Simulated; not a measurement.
## Heat capacity per volume for small, fast devices

Candidates compared on computed values. The energy that a pulse needs to warm a small volume, and the thermal time constant, scale with heat capacity per volume.

AlN serves as the reference. A cube of 50 nm edge is warmed by 100 K from 300 K, with the heat capacity held at its 300 K value. All rows have a gap.

### Data

Computed with a plane-wave PAW program. C_V, highest phonon, zero-point energy, vibrational entropy: LDA, harmonic phonons over the whole zone; volume per atom: LDA, relaxed cell.

Model: share of the Dulong–Petit value = C_V/24.94; C per volume = C_V/(0.6022 V); energy = C per volume × edge³ × ΔT, with 1 nm³ = 10⁻²¹ cm³.

```tsv
crystal	C_V at 300 K (J/(K·mol of atoms))	V (Å³/atom)	highest phonon (cm⁻¹)	zero-point energy (meV/atom)	vibrational entropy at 300 K (J/(K·mol of atoms))	share of 3R (%)	C per volume (J/(K·cm³))	energy (fJ)
LiCl (rock salt)	22.7	15.29	418	39	27.6	91	2.465	31
KCl (rock salt)	24.1	28.04	222	24	39.4	97	1.427	18
GaAs (zinc blende)	23.2	21.98	286	34	32.7	93	1.753	22
cubic BN	7.9	5.74	1298	161	3.3	32	2.285	29
AgCl (rock salt)	24.2	19.19	212	20	46.1	97	2.094	26
CdSe (zinc blende)	24.0	27.10	204	24	42.5	96	1.471	18
CuCl (zinc blende)	23.4	17.65	286	30	38.9	94	2.202	28
AlP (zinc blende)	20.5	20.05	494	56	21.2	82	1.698	21
AlN (wurtzite), reference	15.0	10.21	916	98	10.2	60	2.440	31
```

Runs started from generated or typed cells of the structure named: GaAs; cubic BN; CdSe; AlP; AlN. Over 15 meV/atom above the lowest phase of their formula at hand: cubic BN (60 meV/atom, r²SCAN without a dispersion term; the lower phase is a layered BN, whose binding between layers needs such a term, so this figure doesn't settle which phase is stable). Spin–orbit coupling is left out unless named.

### Worked example

The steps for CuCl:

share of 3R: 100 × 23.4/24.94 = 94 %; heat capacity per volume: 23.4/(0.6022 × 17.65) = 2.202 J/(K·cm³); energy: 2.202 × 50³ × 100 × 10⁻⁶ = 28 fJ.

### Result

Ranking by heat capacity per volume, lowest first: KCl (1.427 ± 0.077) ≈ CdSe (1.471 ± 0.079), AlP (1.698 ± 0.091) ≈ GaAs (1.753 ± 0.094), AgCl (2.094 ± 0.11) ≈ CuCl (2.202 ± 0.12) ≈ cubic BN (2.285 ± 0.12) ≈ AlN (2.440 ± 0.13) ≈ LiCl (2.465 ± 0.13). The ± follows from allowances picked for this note (C_V 2 %, volume per atom 4 %, 3 % for the model), carried to first order and added in quadrature; ≈ joins neighbours closer than their two ± added in quadrature. 6 of the 8 others clearly beat the reference on this figure.

Share of 3R falls with zero-point energy in these rows (rank correlation −0.99 over 9 rows). The usual reason: stiff, high-frequency modes are frozen out at room temperature. Heat capacity per volume falls with volume per atom in these rows (rank correlation −0.92 over 9 rows). The usual reason: near the classical limit every atom holds 3k_B, so the number of atoms per volume decides.

### Caveats

Constant-volume harmonic values; C_P is higher, by little in stiff crystals and by several percent in soft ones. Where several phases of a formula are at hand, those over 0.1 eV/atom above the lowest were not drawn (by r²SCAN where it compared them, else by the largest value; a layered or molecular lowest phase counts only with a dispersion term); other phases could lie lower still. Rows were sampled with a lean to familiar crystals, related or not, whatever their agreement with measurement; tables with many equal figures were not kept. Limits of the draw: crystals with a gap; no unfamiliar magnets, and cubic perovskites only if shown or known to be stable. As a rule kept out of such tables: 4f compounds, open-shell compounds run without a Hubbard term, cells found unstable in the tests at hand, cells close to a higher symmetry, and runs set to a pressure or over 12 % in volume from the crystal's fullest run.
